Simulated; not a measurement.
The relaxed structure here is a generated cell of Ru: the first start was made by placing the elements on the sites of a structure type, and the end was not matched to a known phase here, so it may be hypothetical. Known forms of Ru include space group No. 194.

A relaxed structure of Ru. Space group I-43d (No. 220), AFLOW prototype A_cI16_220_c (as in Li). Calculation: PBE (plane waves to 420 eV, PAW, scalar-relativistic).

```xyz
8
Lattice="-3.0370 3.0370 3.0370 3.0370 -3.0370 3.0370 3.0370 3.0370 -3.0370" Properties=species:S:1:pos:R:3 pbc="T T T"
Ru     1.3110     1.3110     1.3110
Ru    -1.3110     1.7260     1.3110
Ru     1.7260     1.3110    -1.3110
Ru     1.3110    -1.3110     1.7260
Ru     2.8295     2.8295     2.8295
Ru     0.2075     3.2445    -0.2075
Ru     3.2445    -0.2075     0.2075
Ru    -0.2075     0.2075     3.2445
```

| Quantity | Result |
|---|---|
| Volume per atom | 14.01 Å³ |
| Band gap | no gap (metallic) |
| Density of states at the Fermi level | about 0.74 states/eV/atom (0.05 eV Fermi–Dirac broadening, 11×11×11 k-mesh) |
| Shortest distances | Ru–Ru 2.63 Å |
| k-mesh | 11×11×11 |

Band energies at high-symmetry points (eV from the Fermi level; labels of this space group; no spin-orbit coupling), from −5 eV up to 1.0 eV:

| point | energies |
|---|---|
| Γ | -4.31 -4.31 -4.02 -3.91 -3.91 -3.91 -2.44 -2.44 -2.44 -1.05 -1.05 -1.05 -0.84 -0.84 -0.63 -0.63 -0.63 -0.45 -0.45 -0.45 0.09 0.42 0.42 0.42 0.78 0.78 0.95 0.95 0.95 |
| H | -4.84 -4.84 -4.84 -4.84 -4.84 -4.84 -4.45 -4.45 -4.45 -4.45 -4.45 -4.45 -3.04 -3.04 -3.04 -3.04 -3.04 -3.04 -2.20 -2.20 -2.20 -2.20 -2.16 -2.16 -1.73 -1.73 -1.73 -1.73 -1.73 -1.73 0.22 0.22 0.22 0.22 0.22 0.22 |
| N | -4.71 -4.71 -4.38 -4.38 -3.96 -3.96 -3.43 -3.43 -3.20 -3.20 -3.13 -3.13 -2.62 -2.62 -2.22 -2.22 -1.68 -1.68 -1.32 -1.32 -1.16 -1.16 -1.05 -1.05 -0.39 -0.39 -0.13 -0.13 0.59 0.59 |
| P | -4.86 -4.86 -4.65 -4.65 -4.65 -4.65 -4.29 -4.29 -3.65 -3.65 -3.65 -3.65 -3.34 -3.34 -2.95 -2.95 -2.33 -2.33 -2.33 -2.33 -1.04 -1.04 -0.90 -0.90 -0.90 -0.90 -0.78 -0.78 0.70 0.70 0.70 0.70 |

The calculation was run without spin polarisation, so magnetic states were not tested.

The run could not lose the symmetry of its start, so the end can be a saddle point.
